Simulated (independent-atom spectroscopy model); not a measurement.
Calculated thin-foil intensities (RBEB ionisation, xraylib yields and rates) for an ideal detector. Only a fixed set of main lines is modelled (Kα, Kβ; from Sc Lℓ, Lη, Lα, Lβ1-4,6,15, Lγ1-3; from Gd Mα and Mβ, which are rough), and Siegbahn partners within 80 eV are merged at their weighted mean. Lines under 0.5 % are left out. Conditions: 120 keV beam, spectrum up to 40 keV.

Question: Every element of the compound shows at least one peak. Which elements are present, and in what ratio?

| energy (keV) | relative intensity |
| --- | --- |
| 1.487 | 28.2 |
| 3.313 | 100.0 |
| 3.335 | 3.4 |
| 3.590 | 11.6 |
| 3.606 | 1.2 |
| 3.768 | 91.4 |
| 4.029 | 41.1 |
| 4.101 | 16.8 |
| 4.173 | 0.72 |
| 4.302 | 12.2 |
| 4.572 | 5.6 |
| 4.829 | 3.5 |
| 27.202 | 6.7 |
| 27.472 | 12.5 |
| 30.978 | 3.6 |
| 31.704 | 0.71 |

In this model the signal per atom, relative to the largest, is 0.845 for the peak at 1.487, 1.00 for the peak at 3.313, 0.914 for the peak at 3.768.

Answer: K₃AlTe₃. Assignments: 1.487 Al Kα1,2, 3.313 K Kα1,2, 3.335 Te Lℓ, 3.590 K Kβ1,3, 3.606 Te Lη, 3.768 Te Lα1,2, 4.029 Te Lβ1, 4.101 Te Lβ3,4, 4.173 Te Lβ6, 4.302 Te Lβ2,15, 4.572 Te Lγ1, 4.829 Te Lγ2,3, 27.202 Te Kα2, 27.472 Te Kα1, 30.978 Te Kβ1,3, 31.704 Te Kβ2. Intensity over signal per atom gives Al 28.2/0.845 ≈ 33, K 100.0/1.00 ≈ 100, Te 91.4/0.914 ≈ 100, in the ratio 1 : 3 : 3.
